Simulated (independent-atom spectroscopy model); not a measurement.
# Data sheet for CsRuF₆ from an independent-atom model

Density 3.984 g/cm³ (from a DFT-relaxed cell); formula mass 348 g/mol; mass fractions Cs 38.2 %, Ru 29.0 %, F 32.8 %.

**X-ray optical constants.** With n = 1 − δ + iβ, δ and β are computed by summing Henke factors over the formula unit; they are rough near edges. The attenuation length counts photoabsorption alone, and no critical angle is given where β exceeds 0.3 δ.

```
hν (eV)          δ          β  attenuation length (μm)  critical angle (°)
    105  2.947e-02  2.850e-02                   0.0330                   –
    125  2.991e-02  1.458e-02                   0.0541                   –
  183.3  1.198e-02  2.334e-03                    0.231                8.87
    429  2.124e-03  8.687e-04                    0.265                   –
  524.9  1.531e-03  5.674e-04                    0.331                   –
 4510.8  3.382e-05  3.250e-06                     6.73               0.471
12398.4  4.726e-06  1.746e-07                     45.6               0.176
```

The total electron density is 1.05 per Å³.

**Electron mean free paths.** Computed with TPP-2M (inelastic) and free-atom Dirac partial waves (elastic, transport); the effective attenuation length for overlayers is L = λ(1 − 0.738 ω) with albedo ω = λ/(λ + λ_tr). The TPP-2M gap parameter is set to 0, which shortens the paths if the solid is an insulator. Both formulas are extrapolated above 2 keV.

TPP-2M valence count per formula unit: 51; free-electron plasmon energy 22.0 eV.

```
energy (eV)  inelastic λ (nm)  elastic (nm)  transport (nm)  albedo  attenuation length (nm)
        115             0.544         0.503            1.11   0.329                    0.412
        200             0.698         0.669            1.74   0.286                    0.551
        300             0.886         0.821            2.49   0.262                    0.714
       1000              2.07          1.59            9.37   0.181                     1.80
       5000              7.58          4.42            88.3   0.079                     7.14
       8000              11.3          6.13             182   0.058                     10.8
       9850              13.4          7.07             250   0.051                     12.9
      10000              13.6          7.15             256   0.051                     13.1
```

**X-ray fluorescence.** Calculated with the Sherman equation for a thick sample under monochromatic light: primary fluorescence only, ideal detector. Only a fixed set of main lines is modelled (Kα, Kβ; from Sc Lℓ, Lη, Lα, Lβ1-4,6,15, Lγ1-3; from Gd Mα and Mβ, which are rough), and Siegbahn partners within 80 eV are merged at their weighted mean. Lines under 1 keV or 0.3 % are left out.

Conditions: 30 keV photons, incidence 60°, take-off 40° from the surface.

| energy (keV) | assignment | relative intensity | depth (μm) |
| --- | --- | --- | --- |
| 19.150 | Ru Kα2 | 52.1 | 60 |
| 19.279 | Ru Kα1 | 100.0 | 60 |
| 21.649 | Ru Kβ1,3 | 31.9 | 73 |
| 22.074 | Ru Kβ2 | 5.3 | 75 |

The depth is the 1/e sampling depth of each line in this geometry.
